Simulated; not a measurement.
CdI$_{2}$ in space group P-3m1 (No. 164; Pearson symbol hP9), DFT-r²SCAN+D4 with PAW potentials, all energies at zero smearing, with the estimated change up to a 700 eV cutoff added, with one set of potentials and settings (totals compare only within such a set). Cell of 9 atoms (3 Cd, 6 I): -69980.307 eV.

```
element                reference phase  E (eV/atom)
-------  -----------------------------  -----------
Cd       P6_3/mmc, 2 atoms in the cell   -8268.3261
I            Cmce, 4 atoms in the cell   -7528.1417
```

Formation energy per atom, worked out: (-69980.307 − 3×(-8268.3261) − 6×(-7528.1417))/9 = -0.720 eV/atom (-69 kJ per mol of atoms), at 0 K, without zero-point energy or fitted corrections.

The first step of the workflow began from a Materials Project structure, measured or hypothetical; the Crystallography Open Database files this formula in space group No. 164, but the cells were not matched. Its standing as an ambient phase is unchecked. The cell was relaxed with r²SCAN+D4 under the symmetry of its start; its stability against distortions is not shown here. The references are the lowest solids computed at this level, not always the standard phases. Spin–orbit coupling is left out wherever it is not named.

Potentials: the later of the program's two PAW sets.
